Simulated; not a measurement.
MoIr:
```xyz
2
Lattice="0.0000 2.5592 2.5592 2.5592 0.0000 2.5592 2.5592 2.5592 0.0000" Properties=species:S:1:pos:R:3 pbc="T T T"
Ir     0.0000     0.0000     0.0000
Mo     2.5592     2.5592     2.5592
```

Relaxed with PBEsol. Special points in fractions of this cell's reciprocal vectors: Γ (0.000, 0.000, 0.000); X (0.500, 0.000, 0.500); U (0.625, 0.250, 0.625); K (0.375, 0.375, 0.750); L (0.500, 0.500, 0.500); W (0.500, 0.250, 0.750).

Task: List the band energies nearest the Fermi level at these points for plane-wave PAW PBEsol.

Result: In eV from the Fermi level; about four levels below and three above (degenerate sets whole), none deeper than 8.9 eV; … stands for higher levels left out; points with the same levels are listed once.

```csv
k,below,above
Γ,-5.80 -5.80 -5.20 -5.20 -5.20,2.29 2.29 2.29
X,-4.20 -1.71 -1.71 -0.87,0.50 0.50 2.53
U,-4.16 -3.55 -2.21 -0.17,0.49 0.89 1.19
L,-1.97 -1.97 -0.62 -0.05 -0.05,2.10 …
W,-4.66 -2.67 -1.68 -1.19,0.45 0.86 0.86
```

Space group Fm-3m (rock salt). The start of the workflow was typed in or built on a structure type; neither database checked (COD, Materials Project) lists it. COD files the formula under space group No. 51. Whether it is the stable phase at ambient conditions was not checked. The cell was relaxed with PBEsol under the symmetry of its start. At this level the phase is mechanically unstable. The run is not spin-polarised. Its formation energy is positive at this level, so the cell may be metastable or incomplete. Scalar-relativistic: spin–orbit coupling is off unless named, which matters more the heavier the elements.

Potentials: the earlier of the program's two PAW sets. The files were generated under PBE; for other functionals the program regenerates the frozen cores, and for LDA and PBEsol the local potential too.
